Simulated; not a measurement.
TiPbO3:
```yaml
crystal:
  lattice:
    - [3.91959, 0.00000, 0.00000]
    - [0.00000, 3.91959, 0.00000]
    - [0.00000, 0.00000, 3.91959]
  atoms:
    - { symbol: Ti, position: [0.50000, 0.50000, 0.50000] }
    - { symbol: Pb, position: [0.00000, 0.00000, 0.00000] }
    - { symbol: O, position: [0.50000, 0.00000, 0.50000] }
    - { symbol: O, position: [0.00000, 0.50000, 0.50000] }
    - { symbol: O, position: [0.50000, 0.50000, 0.00000] }
```

Relaxed with PBEsol. Special points in fractions of this cell's reciprocal vectors: Γ (0.000, 0.000, 0.000); X (0.000, 0.500, 0.000); M (0.500, 0.500, 0.000); R (0.500, 0.500, 0.500).

Question: List the band energies nearest the valence-band maximum at these points for PBEsol with spin–orbit coupling (plane waves, PAW).

Answer: In eV from the valence-band maximum; about four levels below and three above (degenerate sets whole), none deeper than 8.9 eV; points with the same levels are listed once.

| k | below | above |
|---|---|---|
| Γ | -1.05 -1.05 -1.05 -1.05 | 1.54 1.54 1.54 1.54 |
| X | -1.06 -1.06 0.00 0.00 | 1.55 1.55 2.29 2.29 |
| M | -1.54 -1.54 -0.44 -0.44 | 3.31 3.31 3.33 3.33 |
| R | -0.49 -0.49 -0.49 -0.49 | 3.40 3.40 3.69 3.69 3.69 3.69 |

Space group Pm-3m (cubic perovskite). This is a known high-temperature phase of the composition, computed here at zero pressure and temperature. The PBEsol relaxation kept the symmetry of its start. At this level the phase is dynamically unstable (imaginary phonons). The run is not spin-polarised.

Potentials: the earlier of the program's two PAW sets. The files were generated under PBE; for other functionals the program regenerates the frozen cores, and for LDA and PBEsol the local potential too.
